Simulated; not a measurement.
A run. Input:

Input:
```yaml
crystal:
  lattice:
    - [0.0, 1.9351170097, 1.9351170097]
    - [1.9351170097, 0.0, 1.9351170097]
    - [1.9351170097, 1.9351170097, 0.0]
  atoms:
    - { symbol: Ir, position: [0.0, 0.0, 0.0] }
kpoints:
  mp_grid: { grid: [18, 18, 18] }
basis: { xc_grid: 2 }
hamiltonian:
  xc: pbe
  pseudopotentials: { kind: paw }
scf:
  occupations: { method: gaussian, width: 0.1 }
relax:
  f_tol: 0.01
  max_steps: 60
  cell: { stress_tol: 0.015 }
output: { eigenvalues: true }
```

Output (shortened):

```
Pseudopotential: Ir, paw, valence charge 17
Functional definition: PBE
Crystal: 1 atoms, lattice volume = 14.493 Å³
Basis set: ecut = 420 eV, 283 PW (Γ), exchange–correlation on 40×40×40 points (8 copies of the dense FFT grid, shifted against one another)
Bands: 13, of which v1, the nominal top of the filled ones, is band 9 counted from 1 (8 counted from 0)
Symmetry: 48 space group operations
Space group: Fm-3m (ITA 225), of the structure as read, at distance tolerance 2.4e-5 Å
k-points: 195 of 5832
SCF iter   1: F=—  HF=-11935.312354 eV  |F-HF|=—  |Δ(HF+E_count)|=         —  Δρ=3.90e-3  dr2=2.79e-4  ethr=1.77e-3  ⟨swp⟩=5.0  Hψ=12742  notcnv=0
preconditioner: auto → none
SCF iter   2: F=—  HF=-11935.313089 eV  |F-HF|=—  |Δ(HF+E_count)|=   7.35e-4  Δρ=2.02e-3  dr2=7.85e-5  ethr=1.64e-6  ⟨swp⟩=2.6  Hψ=5403  notcnv=0
SCF iter   3: F=—  HF=-11935.313400 eV  |F-HF|=—  |Δ(HF+E_count)|=   3.11e-4  Δρ=3.20e-4  dr2=1.42e-5  ethr=4.62e-7  ⟨swp⟩=2.0  Hψ=3354  notcnv=0
SCF iter   4: F=—  HF=-11935.313395 eV  |F-HF|=—  |Δ(HF+E_count)|=   4.60e-6  Δρ=8.47e-5  dr2=7.21e-7  ethr=8.37e-8  ⟨swp⟩=2.4  Hψ=3375  notcnv=0
iter 5 did not close the SCF: its close was put off for the readings that it lacked (scf_convergence_deferred on its scf_iter line)
SCF iter   5: F=-11935.313395 eV  HF=-11935.313395 eV  |F-HF|=3.29e-8  |Δ(HF+E_count)|=   1.92e-7  Δρ=3.14e-5  dr2=8.03e-8  ethr=4.24e-9  ⟨swp⟩=1.7  Hψ=2922  notcnv=0
SCF iter   6: F=-11935.313395 eV  HF=-11935.313395 eV  |F-HF|=6.29e-10  |Δ(HF+E_count)|=   1.47e-8  Δρ=3.06e-6  dr2=9.57e-10  ethr=4.73e-10  ⟨swp⟩=3.4  Hψ=9045  notcnv=0
SCF 1 converged in 6 iterations: F = -11935.313395 eV  dr2 = 9.57e-10
relax step   1: F+E_penalty+E_count = -11935.31339511 eV  Δ(F+E_penalty+E_count) = +0.000e0 eV  max|allowed force component| = 0.000e0 eV/Å  Δτ_max = 0.0000 Å  P = +0.094 GPa  Ω = 14.493 Å³  (6 SCF iters, dr2 threshold 1.00e-7 eV, accepted)
Crystal: 1 atoms, lattice volume = 14.504 Å³
iter 1 solved again at ethr=4.45e-10 eV; its pass at ethr=3.10e-3 eV (dr2=7.56e-8 eV) is discarded
SCF iter   1: F=—  HF=-11935.313387 eV  |F-HF|=—  |Δ(HF+E_count)|=         —  Δρ=3.31e-5  dr2=9.50e-8  ethr=4.45e-10  ⟨swp⟩=2.7  Hψ=16973  notcnv=0
preconditioner: auto → none
SCF iter   2: F=-11935.313387 eV  HF=-11935.313387 eV  |F-HF|=5.57e-9  |Δ(HF+E_count)|=   3.53e-7  Δρ=1.42e-5  dr2=7.59e-9  ethr=1.31e-10  ⟨swp⟩=2.2  Hψ=8593  notcnv=0
SCF 2 converged in 2 iterations: F = -11935.313387 eV  dr2 = 7.59e-9
relax step   2: F+E_penalty+E_count = -11935.31338653 eV  Δ(F+E_penalty+E_count) = +8.577e-6 eV  max|allowed force component| = 0.000e0 eV/Å  Δτ_max = 0.0000 Å  P = -0.176 GPa  Ω = 14.504 Å³  energy of the carried Pulay correction = -5.708e-6 eV  (2 SCF …
Crystal: 1 atoms, lattice volume = 14.497 Å³
iter 1 solved again at ethr=1.93e-10 eV; its pass at ethr=3.10e-3 eV (dr2=3.27e-8 eV) is discarded
SCF iter   1: F=—  HF=-11935.313395 eV  |F-HF|=—  |Δ(HF+E_count)|=         —  Δρ=1.75e-5  dr2=4.42e-8  ethr=1.93e-10  ⟨swp⟩=2.7  Hψ=16924  notcnv=0
preconditioner: auto → none
SCF iter   2: F=—  HF=-11935.313394 eV  |F-HF|=—  |Δ(HF+E_count)|=   3.57e-7  Δρ=3.12e-6  dr2=5.65e-10  ethr=1.93e-10  ⟨swp⟩=2.2  Hψ=3831  notcnv=0
SCF iter   3: F=—  HF=-11935.313394 eV  |F-HF|=—  |Δ(HF+E_count)|=  1.04e-10  Δρ=1.35e-6  dr2=7.47e-11  ethr=3.32e-12  ⟨swp⟩=2.7  Hψ=3912  notcnv=0
SCF iter   4: F=-11935.313394 eV  HF=-11935.313394 eV  |F-HF|=1.82e-12  |Δ(HF+E_count)|=  1.82e-11  Δρ=6.86e-8  dr2=1.44e-13  ethr=1.00e-12  ⟨swp⟩=3.9  Hψ=10492  notcnv=0
SCF 3 converged in 4 iterations: F = -11935.313394 eV  dr2 = 1.44e-13
relax step   3: F+E_penalty+E_count = -11935.31339427 eV  Δ(F+E_penalty+E_count) = +8.366e-7 eV  max|allowed force component| = 0.000e0 eV/Å  Δτ_max = 0.0000 Å  P =  0.000 GPa  Ω = 14.497 Å³  energy of the carried Pulay correction = -1.992e-6 eV  (4 SCF iters, accepted)
Crystal: 1 atoms, lattice volume = 14.497 Å³
iter 1 solved again at ethr=2.83e-8 eV; its pass at ethr=3.10e-3 eV (dr2=4.81e-6 eV) is discarded
SCF iter   1: F=—  HF=-11935.313393 eV  |F-HF|=—  |Δ(HF+E_count)|=         —  Δρ=2.68e-7  dr2=4.78e-12  ethr=2.83e-8  ⟨swp⟩=3.0  Hψ=19467  notcnv=0
preconditioner: auto → none
SCF iter   2: F=—  HF=-11935.313394 eV  |F-HF|=—  |Δ(HF+E_count)|=   9.61e-7  Δρ=1.74e-7  dr2=2.67e-12  ethr=2.81e-14 (applied; sched 1.00e-12)  ⟨swp⟩=3.3  Hψ=6020  notcnv=0
SCF iter   3: F=-11935.313394 eV  HF=-11935.313394 eV  |F-HF|=1.82e-12  |Δ(HF+E_count)|=  1.82e-12  Δρ=9.10e-8  dr2=5.73e-13  ethr=1.00e-12  ⟨swp⟩=2.9  Hψ=9061  notcnv=0
SCF 4 converged in 3 iterations: F = -11935.313394 eV  dr2 = 5.73e-13
relax step   4: F+E_penalty+E_count = -11935.31339427 eV  Δ(F+E_penalty+E_count) = +0.000e0 eV  max|allowed force component| = 0.000e0 eV/Å  Δτ_max = 0.0000 Å  P = +0.000 GPa  Ω = 14.497 Å³  stress off target by 1.47e-4 GPa  SCF on the basis re-selected at …
basis re-selected at this cell: Δ(F+E_penalty+E_count) = +0.000e0 eV, ΔP = +0.000 GPa vs the last step
SCF converged after 3 iterations
Stability not checked: this state was not tested for a lower state beside it, because too few of the mixer's solves of this state at the end of the SCF gave a …
Free energy (F): -11935.313394 eV
Harris-Foulkes:  -11935.313394 eV  (|F-HF|=1.82e-12)
Internal energy: -11935.308093 eV  (E = F + TS)
E sigma→0 (E₀):  -11935.310744 eV
Entropy (-TS):   -0.005301 eV (-5.301 meV/atom)
Fermi energy:    25.078761 eV
--- Per-component energies (eV) ---
  E_band       = -93.820535
  E_kinetic    = 622.432607
  E_local      = -1091.648458  (includes V_loc(G=0)·N_el)
  E_nonlocal   = 72.521929
  E_hartree    = 417.279459
  E_xc         = -267.839469
  E_vxc        = -299.926006  (∫ρ·V_xc dr)
  E_paw        = -9223.323877  (= ΣΔE_a)
  E_vpaw       = -231.759555  (= ΣTr[D̂ρ^β])
  E_aug_tail   = 0.000054  (compensation charges beyond the density's cutoff)
  E_ewald      = -2464.730339
  E_smearing   = -0.005301  (= −TS)
  E_closure    = 0.000000  (closes the sum)
  Σ components = -11935.313394   (vs F -11935.313394, Δ=0.00e0)
  [band-id]    e_kinetic+e_local+e_nonlocal+2·e_hartree+e_vxc+e_vpaw+e_augmentation_tail = -93.820511   (vs E_band -93.820535, Δ=2.37e-5)
--- Forces (eV/Å), atoms counted from 1 ---
  atom   1  Ir     0.00000000     0.00000000     0.00000000
  max |Σ_I F_I| component: 0.0 eV/Å
--- Stress (GPa, compression-positive) ---
        0.000147       0.000000       0.000000
        0.000000       0.000147       0.000000
        0.000000       0.000000       0.000147
  P = ⅓ Tr σ = 0.0001 GPa (0.001 kbar)
--- Band table (eV; the first three rows and the last of 195) ---
  k-point 0: bands = ["-67.7572", "-24.2639", "-24.2639", "-24.2639", "14.1774", "21.2983", "21.2983", "21.2983", "23.8904", "23.8904", "38.7166", "44.0933", "44.0933"]
  k-point 1: bands = ["-67.7554", "-24.2866", "-24.2671", "-24.2671", "14.3122", "21.2265", "21.3562", "21.3562", "23.8527", "23.8527", "38.9481", "43.4469", "44.3155"]
  k-point 2: bands = ["-67.7503", "-24.3516", "-24.2760", "-24.2760", "14.7031", "21.0422", "21.5077", "21.5077", "23.7705", "23.7705", "39.5848", "42.1223", "44.9638"]
  k-point 194: bands = ["-67.6790", "-24.7786", "-24.7067", "-24.5396", "18.9284", "19.8480", "20.8679", "23.4095", "26.4765", "33.0069", "33.2236", "34.5088", "38.0589"]
--- Relaxed structure (3 steps of the walk, 2 accepted, 1 SCFs on fresh bases) ---
  F+E_penalty+E_count = -11935.31339427 eV   max|allowed force component| = 0.000e0 eV/Å   (the final SCF, on the basis selected at the relaxed cell)
  cell:  # Å, volume = 14.4967 Å³
    - [0.0, 1.935292063879071, 1.935292063879071]
    - [1.935292063879071, 0.0, 1.935292063879071]
    - [1.935292063879071, 1.935292063879071, 0.0]
  atoms:
    - { symbol: Ir, position: [0.0, 0.0, 0.0] }
```

Cost: around 11 core-seconds (rough) on shared cores.

The cell was relaxed with PBE under the symmetry of its start. The run is not spin-polarised. Spin–orbit coupling is left out wherever it is not named.

Potentials: the later of the program's two PAW sets.

The program is a plane-wave DFT code.
